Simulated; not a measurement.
Contact densities of CuSn against volume

```
Cu Sn
1.0
     4.19000    0.00000    0.00000
    -2.09500    3.62865    0.00000
     0.00000    0.00000    5.08600
Cu Sn
2 2
Direct
  0.00000 0.00000 0.00000
  0.00000 0.00000 0.50000
  0.33333 0.66667 0.25000
  0.66667 0.33333 0.75000
```

Atoms are numbered in the order listed.

The cell comes from COD entry 9008892, which wasn't checked; take it as a given geometry.

Spin–orbit coupling is left out, though it moves levels of the heavy atoms by tenths of an eV or more.

These are results of an electronic-structure code, DFT, PBEsol, all-electron PAW with datasets made for the crystal, scalar-relativistic, not measurements.

Sampling and basis: a Γ-centred 11×11×8 k mesh, Fermi–Dirac smearing of 0.08 eV, cutoff 280 eV (chosen by the program for this cell), no spin polarisation.

The contact density is the mean electron density over the nuclear volume; its changes set Mössbauer isomer shifts. Changes below are taken from the unscaled cell, where it is 147328 e/Å³ at Cu1, 1.2345e+06 e/Å³ at Sn3.


```csv
V/V(cell),P (GPa),Δρ(0) Cu1 (e/Å³),Δρ(0) Sn3 (e/Å³)
0.9800,-3.0,0.53,-2.42
0.9900,-3.7,0.26,?
1.0000,-4.4,0.00,0.00
1.0100,-5.1,-0.26,1.19
1.0200,-5.7,-0.51,?
1.0400,-6.9,-1.00,4.72
1.0600,-7.8,?,7.07
```

What belongs in the row "1.0600", column "Δρ(0) Cu1 (e/Å³)"?

-1.45.

Fill in "Δρ(0) Sn3 (e/Å³)" for the row "1.0200".

2.37.

Fill in "Δρ(0) Sn3 (e/Å³)" for the row "0.9900".

-1.18.

The datasets are made afresh for each cell, so very small changes are uncertain.

Time and hardware: 7 timed runs behind this (inputs of 4 atoms) needed 28 to 44 s of wall time each (median 35 s), on one thread of Arm Neoverse V1 or Arm Neoverse V2. Launch command: `dft run input.yaml --threads 1 --pin off --max-ram 4096MiB --backend cpu --events-out ev --progress --plain --runs-dir out`. The hosts were shared, so the times are rough. The program was a development build.
